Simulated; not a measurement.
Here is the system:

Starting cell, KNbO$_{3}$ (cubic perovskite):

```xyz
5
Lattice="4.0264 0.0000 0.0000 0.0000 4.0264 0.0000 0.0000 0.0000 4.0264" Properties=species:S:1:pos:R:3 pbc="T T T"
K      0.0000     0.0000     0.0000
Nb     2.0132     2.0132     2.0132
O      0.0000     2.0132     2.0132
O      2.0132     2.0132     0.0000
O      2.0132     0.0000     2.0132
```

A phonon eigenvector at Γ is frozen into this cell: atom i moves by Q times the vector below, so Q is the largest atomic displacement, in Å. The cell is held. It is one choice among 3 degenerate patterns.

```csv
atom,x,y,z
K1,0.000,0.000,0.035
Nb2,0.000,0.000,-0.401
O3,0.000,0.000,0.621
O4,0.000,0.000,1.000
O5,0.000,0.000,0.621
```

Computed with PBE (plane waves to 420 eV, PAW, scalar-relativistic). k mesh 8×8×8 (Γ-centred), fixed occupations. KNbO3 is run without spin polarisation. KNbO3 was relaxed with its symmetry unable to fall. This is a high-temperature form of KNbO3. The zero of ΔE is the undisplaced structure.

The scan covers Q from -0.176 to 0.176 Å in 13 points.

**Question.** Is the energy the same for equal positive and negative displacements?

**Answer.** Even: the same for both signs.

**Question.** Which space group does the distorted structure have?

**Answer.** P4mm (No. 99), lowered from Pm-3m.

**Question.** Is this a single well or a double well?

**Answer.** A double well: the undisplaced structure is a maximum between two minima.

**Question.** By a smooth curve through the points, how far does the most displaced atom move to reach the deepest minimum?

**Answer.** 0.098 Å from zero.

**Question.** What is the energy change at Q = 0.176 Å?

**Answer.** 64.6 meV/cell.

(For displaced atoms, the force is minus the slope of the energy, and its curvature is a force constant, which sets phonon frequencies.)
